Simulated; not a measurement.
A starting guess for BaSrTi2O6:

```yaml
crystal:
  lattice:
    - [3.95250, 0.00000, 0.00000]
    - [0.00000, 3.95250, 0.00000]
    - [0.00000, 0.00000, 7.90500]
  atoms:
    - { symbol: Ba, position: [0.00000, 0.00000, 0.00000] }
    - { symbol: O, position: [0.50000, 0.50000, 0.00000] }
    - { symbol: Ti, position: [0.50000, 0.50000, 0.26583], spin: 1.0 }
    - { symbol: O, position: [0.50000, 0.00000, 0.25571] }
    - { symbol: O, position: [0.00000, 0.50000, 0.25571] }
    - { symbol: Sr, position: [0.00000, 0.00000, 0.51142] }
    - { symbol: O, position: [0.50000, 0.50000, 0.51142] }
    - { symbol: Ti, position: [0.50000, 0.50000, 0.75571], spin: 1.0 }
    - { symbol: O, position: [0.50000, 0.00000, 0.75571] }
    - { symbol: O, position: [0.00000, 0.50000, 0.75571] }
```

**Question.** What pressure and largest force component does PBE (plane waves, PAW) find here?

**Answer.** 4.0 GPa and 1.14 eV/Å.

**Question.** Cell and atoms are relaxed under the start's symmetry. What changes?

**Answer.** The volume grows by 3.7 % and the energy changes by -20 meV/atom; space group P4mm. Structure at the end of this first relaxation, on a coarse k-mesh:
```yaml
crystal:
  lattice:
    - [3.95796, 0.00000, 0.00000]
    - [0.00000, 3.95796, 0.00000]
    - [0.00000, 0.00000, 8.17768]
  atoms:
    - { symbol: Ba, position: [0.00000, 0.00000, 0.01456] }
    - { symbol: O, position: [0.50000, 0.50000, 0.99090] }
    - { symbol: Ti, position: [0.50000, 0.50000, 0.27822] }
    - { symbol: O, position: [0.50000, 0.00000, 0.25846] }
    - { symbol: O, position: [0.00000, 0.50000, 0.25846] }
    - { symbol: Sr, position: [0.00000, 0.00000, 0.51872] }
    - { symbol: O, position: [0.50000, 0.50000, 0.49950] }
    - { symbol: Ti, position: [0.50000, 0.50000, 0.76486] }
    - { symbol: O, position: [0.50000, 0.00000, 0.74177] }
    - { symbol: O, position: [0.00000, 0.50000, 0.74177] }
```

The start of the workflow was typed in or built on a structure type; neither database checked (COD, Materials Project) lists it. Its standing as an ambient phase is unchecked. Symmetry was held in the PBE relaxation; its stability against distortions is not shown here. The workflow began spin-polarised and lost its moments. Scalar-relativistic: spin–orbit coupling is off unless named, which matters more the heavier the elements.

Potentials: the earlier of the program's two PAW sets.
